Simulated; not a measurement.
SnC (zinc blende), relaxed with PBE (plane waves, PAW): a = b = c = 5.088 Å, α = β = γ = 90.00°.

| Quantity | Result |
|---|---|
| gap (eV) | 0.62 |
| ΔH_f (eV/atom) | 0.82 |
| B₀ by P(V) fit (GPa) | 122 |
| electron conductivity mass (mₑ) | 0.061 |

Problem. The same phase is relaxed and computed with PBEsol in the same code. What are the cell and these values now?

Solution. a = 5.034 Å, b = 5.034 Å, c = 5.034 Å, α = 90.00°, β = 90.00°, γ = 90.00°.

- gap (eV): 0.77
- ΔH_f (eV/atom): 0.78
- B₀ by P(V) fit (GPa): 135
- electron conductivity mass (mₑ): 0.077

Typed or built starts, not in the databases checked: SnC, zinc blende. All cells were relaxed under the symmetry of their starts (and spin orders); stability against distortions was not tested throughout. Scalar-relativistic: spin–orbit coupling is off unless named, which matters more the heavier the elements.

Potentials: the earlier of the program's two PAW sets. The files were generated under PBE; for other functionals the program regenerates the frozen cores, and for LDA and PBEsol the local potential too.

The program is a plane-wave DFT code.

Formation energies count from the lowest solids of the elements computed at the same level, not from gases.
